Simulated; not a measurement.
Task: GaCo (CsCl type, space group No. 221) is relaxed with DFT-PBE with PAW potentials. What lattice parameters of the conventional cell result?

Result: a = 2.881 Å.

Space group Pm-3m (CsCl type). Symmetry was held in the PBE relaxation. The workflow began spin-polarised and lost its moments. The cell computed holds one magnetic atom, so no antiferromagnetic order was within reach.

Potentials: the later of the program's two PAW sets.
